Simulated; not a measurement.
Total density of states per atom from r²SCAN+D4 (plane waves, PAW), in 0.25 eV bins, energy from the valence-band maximum:

(E (eV), states/eV/atom): (-6.95, 0.00); (-6.70, 0.44); (-6.45, 1.48); (-6.20, 1.37); (-5.95, 0.70); (-5.70, 0.00); (-5.45, 0.00); (-5.20, 0.00); (-4.95, 0.00); (-4.70, 0.29); (-4.45, 1.87); (-4.20, 1.03); (-3.95, 1.43); (-3.70, 2.49); (-3.45, 0.88); (-3.20, 0.00); (-2.95, 0.00); (-2.70, 0.00); (-2.45, 0.00); (-2.20, 0.00); (-1.95, 0.00); (-1.70, 0.00); (-1.45, 0.00); (-1.20, 0.00); (-0.95, 0.08); (-0.70, 1.49); (-0.45, 3.45); (-0.20, 2.79); (0.05, 0.19); (0.30, 0.00); (0.55, 0.00); (0.80, 0.00); (1.05, 0.00); (1.30, 0.00); (1.55, 0.00); (1.80, 0.00); (2.05, 0.00); (2.30, 0.00); (2.55, 0.00); (2.80, 0.00); (3.05, 0.00); (3.30, 0.00); (3.55, 0.00); (3.80, 0.20); (4.05, 0.65); (4.30, 1.28); (4.55, 1.41); (4.80, 0.44); (5.05, 0.00); (5.30, 0.00); (5.55, 0.00); (5.80, 0.00); (6.05, 0.00); (6.30, 0.00); (6.55, 0.00); (6.80, 0.00); (7.05, 0.00); (7.30, 0.00); (7.55, 0.00); (7.80, 0.00); (8.05, 0.00); (8.30, 0.00)

Task: Pick the material that matches.
A. Tl2InGaF6, Fm-3m (Tl on 8c, In on 4a, Ga on 4b, F on 24e)
B. Ir, fcc (Cu type)
C. Cs, nearly fcc (Cu type)
D. F, C2/m (F on 4i, F on 4i)

Result: D, F, C2/m (F on 4i, F on 4i). Top 1 eV of the valence band: F 2p 100 %. Bottom 1 eV of the conduction band: F 2p 95 %. Projections are on Löwdin-orthogonalised atomic valence shells; empty p or d shells of many metals are not among them.

The workflow started from a Materials Project entry (that database holds measured and hypothetical structures alike); the Crystallography Open Database files this formula in space group No. 12, but the cells were not matched. It is not the usual solid phase (space group No. 15). Symmetry was held in the r²SCAN+D4 relaxation; its stability against distortions is not shown here. The substance is a gas or liquid at ambient conditions.

Potentials: the later of the program's two PAW sets.
